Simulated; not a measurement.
Question: BaTiO3 in space group R3m (No. 160; Ba on 3a, Ti on 3a, O on 9b) is relaxed with PBE in a plane-wave PAW code. What lattice parameters of the conventional cell result?

Answer: a = 5.726 Å, c = 7.069 Å.

Question: Give the free coordinates with the occupied sites.

Answer: In one choice of origin and axes:

```json
[
 {"atom": "Ba", "site": "3a", "symmetry": "3m", "x": "0.0000", "y": "0.0000", "z": "0.9956"},
 {"atom": "Ti", "site": "3a", "symmetry": "3m", "x": "0.0000", "y": "0.0000", "z": "0.4814"},
 {"atom": "O", "site": "9b", "symmetry": ".m", "x": "0.0071", "y": "0.5035", "z": "0.0157"}
]
```

Question: Is it a metal or does it have a gap at this level?

Answer: A gap of 2.62 eV, indirect.

This is a known low-temperature phase of the composition, computed here at zero pressure and temperature. The PBE relaxation kept the symmetry of its start; its stability against distortions is not shown here. No spin polarisation was allowed. Scalar-relativistic: spin–orbit coupling is off unless named, which matters more the heavier the elements.

Potentials: the later of the program's two PAW sets.
